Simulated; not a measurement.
## Polymorphs of CsHgBr3

These are results of DFT PBE, scalar-relativistic, plane waves, PAW, not measurements. All cells share a 420 eV cutoff and Γ-centred k meshes spaced at most about 0.3 Å⁻¹ (about 0.25 or finer for metals, 2π included). No spin polarisation.

The zero of energy is the elements' standard structures at the same level; no fitted shifts are applied. The references include crystalline Br and crystalline Hg.

All energies are static (0 K, no zero-point motion). The comparison covers the computed candidates alone. The k mesh leaves some 4 meV/atom of noise in the energy of each metallic cell. These runs have no spin–orbit coupling, which can matter for Hg. Kohn–Sham gaps at this level usually fall short of measured ones. The missing spin–orbit coupling can work the other way here. The reference form of Br is held partly by dispersion forces, which this level lacks.

Invented guesses and database cells were relaxed alike, and ends that match in structure were merged. ΔE counts from the first row. Coordination counts Br atoms around Cs and Hg (those within 1.25 times the shortest such distance or 1.15 times the sum of covalent radii; a plus sign parts nearer from farther groups). The ends were matched against large subsets of the Crystallography Open Database and the Materials Project, so a missing match doesn't prove that a structure is unreported.

```tsv
#	reached from	type and space group	atoms	Å³/atom	coordination	ΔE (meV/atom)	gap on mesh (eV)	in databases
1	a relaxed cell, shaken at random and relaxed again	Pmm2 (No. 25)	5	39.7	Cs 10, Hg 2+2	0	1.69	no match
2	random cell	Amm2 (No. 38)	5	39.6	Cs 10, Hg 3	6	1.87	no match
3	EuGa3Pd type (Cmcm)	Cmcm (No. 63)	10	41.6	Cs 8+4, Hg 5	20	1.78	no match
4	CsCuCl3 type (P6_3mc)	P6_3mc (No. 186)	10	38.3	Cs 12, Hg 6	25	1.74	no match
5	a cell as deposited in COD	cubic perovskite, Pm-3m (No. 221)	5	36.4	Cs 12, Hg 6	32	0.00	COD
6	random cell	P-31m (No. 162)	10	46.3	Cs 6, Hg 6	59	2.16	no match
```

The lowest: Space group Pmm2 (No. 25), orthorhombic, a = 4.663 Å, b = 8.398 Å, c = 5.063 Å. Cs has 8 Br at 3.83–3.87 Å and 2 Br at 4.20 Å; around Hg lie 2 Br at 2.59 Å and 2 Br at 2.83 Å; around Br on a site of symmetry mm2 lie 2 Hg at 2.83 Å, 8 Br at 4.15–4.33 Å, 2 Hg at 4.17 Å and 2 Cs at 4.20 Å; Br on a site of symmetry m has 1 Hg at 2.59 Å, 1 Br at 3.45 Å and 4 Cs at 3.83–3.87 Å. Its energy over the elements is −1.034 eV/atom. It lies below the elements, which doesn't yet make it stable against other compounds or structures. The Crystallography Open Database (COD) lists a cell that the form in Pm-3m (No. 221) matches; that form lies 32 meV/atom higher at this level, which the functional's error, temperature or pressure may reverse in nature.

```cif
data_structure
_symmetry_space_group_name_H-M 'Pmm2'
_symmetry_Int_Tables_number 25
_cell_length_a 4.6632
_cell_length_b 8.3978
_cell_length_c 5.0630
_cell_angle_alpha 90.000
_cell_angle_beta 90.000
_cell_angle_gamma 90.000
_cell_volume 198.27
loop_
_atom_site_label
_atom_site_type_symbol
_atom_site_symmetry_multiplicity
_atom_site_Wyckoff_symbol
_atom_site_fract_x
_atom_site_fract_y
_atom_site_fract_z
_atom_site_occupancy
Cs1 Cs 1 c 0.50000 0.00000 0.39071 1
Hg1 Hg 1 b 0.00000 0.50000 0.73226 1
Br1 Br 1 d 0.50000 0.50000 0.41478 1
Br2 Br 2 g 0.00000 0.20529 0.88460 1
```

The second: Space group Amm2 (No. 38), orthorhombic, a = 8.326 Å, b = 6.806 Å, c = 6.997 Å. Around Cs lie 8 Br at 3.81–3.92 Å and 2 Br at 4.16 Å; Hg has 3 Br at 2.58–2.67 Å; around Br on a site of symmetry mm2 lie 1 Hg at 2.67 Å, 2 Hg at 3.50 Å and 2 Cs at 4.16 Å; Br on a site of symmetry m has 1 Hg at 2.58 Å, 1 Br at 3.44 Å and 4 Cs at 3.81–3.92 Å. Counting Br atoms around Cs and Hg, the first has Cs 10, Hg 2+2 and the second has Cs 10, Hg 3. Cells relaxed within their symmetry can be saddle points. Some candidate types were left out of the draw beforehand, so a known form may be missing.
